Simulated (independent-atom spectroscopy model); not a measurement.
# Mn₃GeC: neutron scattering length density

Material: Mn₃GeC, density 7.094 g/cm³ (from a cell in the Crystallography Open Database). Calculated from tabulated bound coherent scattering lengths (real part) and cross sections, with absorption scaled as 1/v; nuclear scattering only.

Wavelength 2.5 Å.

```
Scattering length density                                : 0.614 × 10⁻⁶ Å⁻²
Critical q                                               : 0.00555 Å⁻¹
Absorption coefficient                                   : 1.00 cm⁻¹
Incoherent coefficient                                   : 0.0237 cm⁻¹
N × coherent cross section (no crystal structure)        : 0.329 cm⁻¹
1/e length, absorption and incoherent                    : 9.74 mm
X-ray scattering length density at Cu Kα (rₑNΣf₁, Henke) : 53.2 × 10⁻⁶ Å⁻²
```
